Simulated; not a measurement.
**RaCl₂ in the fluorite structure**

Level of theory: DFT, PBE, scalar-relativistic, no spin polarisation; plane waves to 600 eV with PAW datasets, Γ-centred 8×8×8 mesh, 0.05 eV Gaussian smearing; PAW files: the program's generated set soft_2.

```
Ra Cl
1.0
     0.00000    3.78226    3.78226
     3.78226    0.00000    3.78226
     3.78226    3.78226    0.00000
Ra Cl
1 2
Direct
  0.00000 0.00000 0.00000
  0.25000 0.25000 0.25000
  0.75000 0.75000 0.75000
```

The cell came from substitution into a structure type; whether the compound takes it is for experiment to say.

The cell has space group Fm-3m (read at 0.01 Å). In it the stress is 0.01, 0.01, 0.01, 0.00, 0.00, 0.00 GPa and the largest force component 0.000 eV/Å. Each change below starts from this cell, without further relaxation. Stress is in GPa, positive in compression, in the order xx, yy, zz, yz, xz, xy; energies are counted from the cell above.

Problem. What happens when atom 3 (Cl) is moved by 0.12 Å along z?

Solution. The energy changes by 14.3 meV per cell, and the force on it along the shift is -0.239 eV/Å (−F/u = 1.99 eV/Å²). Stress: 0.07, 0.07, 0.10, 0.00, 0.00, 0.41. The gap on the mesh goes from 5.12 eV to 5.11 eV.
```
atom  Fx (eV/Å)     Fy      Fz
 Ra1      0.000  0.000   0.139
 Cl2      0.000  0.000   0.100
 Cl3      0.000  0.000  -0.239
```
In a harmonic crystal the energy would rise by −½F·u = ½ × 1.99 × 0.12² eV = 14.3 meV, which matches.

Problem. What happens when atom 1 (Ra) is moved by 0.12 Å along x?

Solution. The energy changes by 16.7 meV per cell, and the force on it along the shift is -0.279 eV/Å (−F/u = 2.32 eV/Å²). Stress: 0.09, 0.15, 0.15, 0.00, 0.00, 0.00. The gap on the mesh goes from 5.12 eV to 5.10 eV.
```
atom  Fx (eV/Å)     Fy     Fz
 Ra1     -0.279  0.000  0.000
 Cl2      0.139  0.000  0.000
 Cl3      0.139  0.000  0.000
```
In a harmonic crystal the energy would rise by −½F·u = ½ × 2.32 × 0.12² eV = 16.7 meV, which matches.

Problem. What stress follows from an engineering strain of 3 % in zz, atoms carried along?

Solution. -0.48, -0.48, -1.28, 0.00, 0.00, 0.00 GPa; the energy changes by 13.1 meV per cell. The gap on the mesh goes from 5.12 eV to 4.95 eV.
The change of the stress over the strain gives a clamped-atom stiffness of about 43 GPa for this component, a secant value that lies under the elastic constant in tension and over it in compression, by several per cent for each per cent of strain.
In a harmonic crystal the energy would rise by V(½Cε² − σ₀ε), with σ₀ the stress of the unstrained cell, = 12.9 meV, which matches.

Problem. A single strain component, atoms carried along, gave the stress -1.28, -0.48, -0.48, 0.00, 0.00, 0.00. Which component, and about how large?

Solution. An engineering strain of 3 % in xx; the energy changes by 13.1 meV per cell.

Problem. All atoms and the cell are disturbed at random:
```
CELL_PARAMETERS angstrom
0.00854 3.66889 3.75947
3.80543 -0.01832 3.78633
3.80306 3.69338 -0.01595
ATOMIC_POSITIONS crystal
Ra 0.01806 0.97594 0.02158
Cl 0.22348 0.24298 0.28192
Cl 0.75846 0.78108 0.69650
```
Give the energy change, the stress and the forces.

Solution. 195.1 meV per cell; stress 1.28, 1.75, 1.50, -0.87, -1.07, 1.22 GPa. The gap on the mesh goes from 5.12 eV to 5.02 eV.
```tsv
atom	Fx (eV/Å)	Fy	Fz
Ra1	-0.290	-0.612	0.283
Cl2	-0.211	-0.081	0.334
Cl3	0.501	0.693	-0.617
```

Problem. All atoms and the cell are disturbed at random:
```xyz
3
Lattice="0.0098 3.7666 3.7646 3.7931 0.0005 3.7738 3.7607 3.7436 0.0328" Properties=species:S:1:pos:R:3 pbc="T T T"
Ra    0.0559    0.0254    0.0510
Cl    1.8595    1.9111    1.7282
Cl    5.6481    5.5742    5.7920
```
Give the energy change, the stress and the forces.

Solution. 97.2 meV per cell; stress 0.83, 0.99, 1.18, -0.16, -0.49, 1.31 GPa. The gap on the mesh goes from 5.12 eV to 5.08 eV.
| atom | Fx (eV/Å) | Fy | Fz |
| --- | --- | --- | --- |
| Ra1 | -0.239 | -0.201 | -0.145 |
| Cl2 | 0.079 | -0.046 | 0.546 |
| Cl3 | 0.160 | 0.248 | -0.400 |

Semilocal functionals underestimate band gaps, commonly by a third or more. Scalar-relativistic only: spin–orbit splittings of the heavy atoms' levels are missing.

Timing: 7 timed runs behind this (PBE single point; inputs of 3 atoms) took 17 to 93 s of wall time each (median 40 s), on 2 threads (processor not recorded). Launch command: `dft run input.yaml --threads 2 --pin off --max-ram 2662MiB --backend cpu --events-out ev --progress --plain --runs-dir out`. The program was a development build.
